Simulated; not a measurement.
HgTe in space group P3_221 (No. 154; Hg on 3a, Te on 3b), plane-wave PAW PBE. The conduction-band minimum lies at Γ, with 1 equivalent valley. Second derivatives d²E/dk² of the lowest band at one valley (eV·Å²), along Cartesian directions:

```
direction  d²E/dk²
---------  -------
[100]        8.095
[010]        8.095
[001]        28.78
[110]        8.095
[101]        18.45
[011]        18.45
```

### Question
Find the principal effective masses, the density-of-states mass and the conductivity mass.

### Answer
Off-diagonal terms follow from H_xy = H[110] − (H_xx + H_yy)/2, and m*/mₑ = 7.620 eV·Å² over each eigenvalue: 0.26, 0.94, 0.94. One valley's DOS mass (m₁m₂m₃)^(1/3) = 0.62, conductivity mass 3/(Σ 1/mᵢ) = 0.51 mₑ.

### Question
What effective density of states Nc follows at 300 K for parabolic valleys?

### Answer
Nc = 2.509e19 × 1 × (0.62)^(3/2) ≈ 1.2e19 cm⁻³.

The workflow started from a Materials Project entry (that database holds measured and hypothetical structures alike); the Crystallography Open Database copy checked does not list it. It is not the phase usual at ambient conditions (space group No. 216). Symmetry was held in the PBE relaxation; whether a distortion lowers the energy is not shown. Spin–orbit coupling is left out wherever it is not named.

Potentials: the later of the program's two PAW sets.

Edges and masses are those of Kohn–Sham bands, whose gap is no quasiparticle gap.
